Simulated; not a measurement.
TaS$_{2}$ in space group R3m (No. 160; Ta on 3a, S on 3a, S on 3a) at seven volumes, the unnamed program at the LDA level (PAW), shape and atoms relaxed at each. One row is withheld.

| V (Å³/atom) | P (GPa) |
|---|---|
| 16.601 | ? |
| 17.148 | 3.63 |
| 17.696 | 1.48 |
| 18.243 | 0.00 |
| 18.790 | -1.02 |
| 19.337 | -1.63 |
| 19.885 | -1.88 |

Q: Fit the shown pressures and predict the withheld one.

A: P = (3/2)B₀(x^(7/2) − x^(5/2))[1 + (3/4)(B′ − 4)(x − 1)] with x = (V₀/V)^(2/3). Least squares on the six rows gives V₀ = 18.234 Å³/atom, B₀ = 41.1 GPa, B′ = 12.72. At V = 16.601, x = 1.0645 and P = 6.62 GPa. The run itself gave 6.52 GPa.

The workflow started from a Materials Project entry (that database holds measured and hypothetical structures alike); the Crystallography Open Database copy checked does not list it. It is the 3R stacking of trigonal-prismatic layers, one of several polytypes of TaS$_{2}$; the 2H polytype is the stable one at ambient conditions. Symmetry was held in the LDA relaxation; its stability against distortions is not shown here. No spin polarisation was allowed. A crystal of weakly bound layers computed without a dispersion correction: the cell and the soft elastic constants depend strongly on that. Spin–orbit coupling is left out wherever it is not named.

Potentials: the later of the program's two PAW sets.
